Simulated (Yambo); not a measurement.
BSE-type run in Yambo on CsICl2 (space group R-3m, No. 166), at finite momentum (a q point of the mesh, 0.32 1/Å).

Quantum ESPRESSO step (PBEsol, PseudoDojo standard norm-conserving files, fully relativistic):
```
&CONTROL
  calculation = 'nscf'
  pseudo_dir = './pseudo'
  outdir = './out'
/
&SYSTEM
  ibrav = 0
  nat = 4
  ntyp = 3
  ecutwfc = 70.0
  ecutrho = 280.0
  occupations = 'fixed'
  force_symmorphic = .true.
  nbnd = 142
  noncolin = .true.
  lspinorb = .true.
/
&ELECTRONS
  conv_thr = 4e-09
  diago_full_acc = .true.
  diago_thr_init = 1e-08
/
ATOMIC_SPECIES
Cl 35.4500 Cl.upf
I 126.9045 I.upf
Cs 132.9055 Cs.upf
CELL_PARAMETERS angstrom
  3.105687130092   1.793069300578   4.101974863000
 -3.105687130092   1.793069300578   4.101974863000
 -0.000000000000  -3.586138601155   4.101974863000
ATOMIC_POSITIONS crystal
Cl   0.706319174000   0.706319174000   0.706319174000
Cl   0.293680826000   0.293680826000   0.293680826000
I   0.500000000000   0.500000000000   0.500000000000
Cs  -0.000000000000   0.000000000000   0.000000000000
K_POINTS automatic
4 4 4 0 0 0
```

Yambo input:
```
rim_cut
optics
bse
bss
dipoles
em1s
RandQpts= 1000000
RandGvec= 1 Ry
FFTGvecs= 40 Ry
Chimod= "HARTREE"
BSKmod= "SEX"
BSEmod= "resonant"
BSSmod= "hs"
BSENGexx= 15 Ry
BSENGBlk= 4 Ry
% KfnQP_E
 2.35 | 1.0 | 1.0 |
%
% BSEQptR
 2 | 2 |
%
% BSEBands
 17 | 34 |
%
% BEnRange
 0.0 | 9.6 | eV
%
% BDmRange
 0.15 | 0.15 | eV
%
BEnSteps= 192
% BLongDir
 1.0 | 0.0 | 0.0 |
%
BSHayTrs= -0.02
BSSNEig= 48
WRbsWF
% BndsRnXs
 1 | 138 |
%
NGsBlkXs= 4 Ry
% LongDrXs
 1.0 | 1.0 | 1.0 |
%
```

From the report:

The dimension is k points × valence × conduction bands = 64 × 14 × 4 = 3584.
```
   [SLEPC] Approach                          : Krylov-Schur
   [SLEPC] Number of requested eigenvalues   :   48
   [SLEPC] Number of eigenvalues        [NEV]:   48
    [K] Dimension                                    :   3584
    [K] Bands                                        :   17   34
    [K] Exchange res                                 : yes
    [K] Correlation res                              : yes
    [K] W interaction is bare                        : no
    [K] RL vectors exchange                          :   921
    [K] RL vectors correlation                       :  143
    [W] Matrix size                                  :  143
    [W] Bands                                        :    1  138
    [W] Coulomb Cutoff                               : none
    [W] Hxc Kernel                                   : HARTREE
```
Lowest eigenvalues (eV; in brackets the number of states within 2 meV): 2.31 (2), 2.47 (2), 2.76 (1), 2.80 (1), 3.24 (1), 3.24 (1). They depend on the mesh, which isn't converged, and on the G0W0 scissor.

Geometry relaxed with PBEsol.
